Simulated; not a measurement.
Input and command of a calculation (plane waves; scalar-relativistic PAW potentials unless the input names others):

```yaml
crystal:
  lattice:
    - [3.2708029416, 0.0, 0.0]
    - [-1.6354014708, 2.8325984381, 0.0]
    - [0.0, 0.0, 5.2737875349]
  atoms:
    - { symbol: Li, position: [0.6666666667, 0.3333333333, 0.4174540627] }
    - { symbol: Zr, position: [0.0, 0.0, -0.0232256494] }
    - { symbol: "N", position: [0.6666666667, 0.3333333333, 0.7841449631] }
    - { symbol: "N", position: [0.3333333333, 0.6666666667, 0.2069188514] }
basis:
  ecutwfc: 420
kpoints:
  mp_grid: { grid: [12, 12, 8] }
hamiltonian:
  xc: pbe
  dispersion: d3bj
scf:
  occupations: { method: gaussian, width: 0.1 }
  mixing: { algorithm: anderson, beta: 1.5, ndim: 1, preconditioner: none }
  max_iter: 80
output:
  forces: true
  eigenvalues: true
  stress: true
relax:
  adjacent_minimum: "off"
  f_tol: 0.025
  max_steps: 70
  cell: { stress_tol: 0.12 }
```

```bash
dft run input.yaml --threads 2 --pin off --max-ram 5120MiB --backend cpu --events-out ev --progress --plain --runs-dir out
```

Q: What will the program do with this input?

A: The program refuses it, because of mixing far too strong (scf.mixing: not typed → {"algorithm": "anderson", "beta": 1.5, "ndim": 1, "preconditioner": "none"}). Without that key it is accepted.

Abridged log:
```
Error: invalid value for `scf.mixing.beta`: must be finite and in (0, 1]; got 1.5
```